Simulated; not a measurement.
AcSi3 in the AuCu3-type structure

Method: LDA, scalar-relativistic; no spin polarisation; PAW, 600 eV, Γ-centred 8×8×8 mesh, 0.05 eV Gaussian smearing. The datasets are the program's generated set soft_2.

```
Ac Si
1.0
     4.36486    0.00000    0.00000
     0.00000    4.36486    0.00000
     0.00000    0.00000    4.36486
Ac Si
1 3
Direct
  0.00000 0.00000 0.00000
  0.00000 0.50000 0.50000
  0.50000 0.50000 0.00000
  0.50000 0.00000 0.50000
```

The structure was built from a prototype; whether the compound forms in it isn't claimed.

The cell is relaxed to zero pressure at this level.

Path: Γ–X–M–Γ–R–X | R–M, with Γ = (0.000, 0.000, 0.000), X = (0.000, 0.500, 0.000), M = (0.500, 0.500, 0.000), R = (0.500, 0.500, 0.500) in reciprocal vectors of the calculation's cell.

**Question.** Is it a metal or an insulator, and if it has a gap, where are the band edges on this path?

**Answer.** A metal: bands cross the Fermi level.

Levels between -3 and 2 eV from the Fermi level at the path's named points:
| point | below E_F (eV) | above E_F (eV) |
| --- | --- | --- |
| Γ | -2.19 -2.19 -2.19 | 0.81 0.81 0.81 |
| X | -3.00 -3.00 -2.51 | 0.03 0.03 0.76 0.85 |
| M | -1.80 -1.80 -0.69 -0.58 | 0.81 0.81 |
| R | -1.53 -1.53 -1.53 |  |

The calculation's cell holds 33 valence electrons, an odd number. Without magnetic order each band takes two, so one stays part-filled and the crystal must be a metal.

These numbers lack spin–orbit coupling. Spin polarisation wasn't tried.

Time and hardware: the LDA single point behind this (4 atoms in its input) took 12 s (wall time) on 4 threads (processor not recorded). The program was a development build.
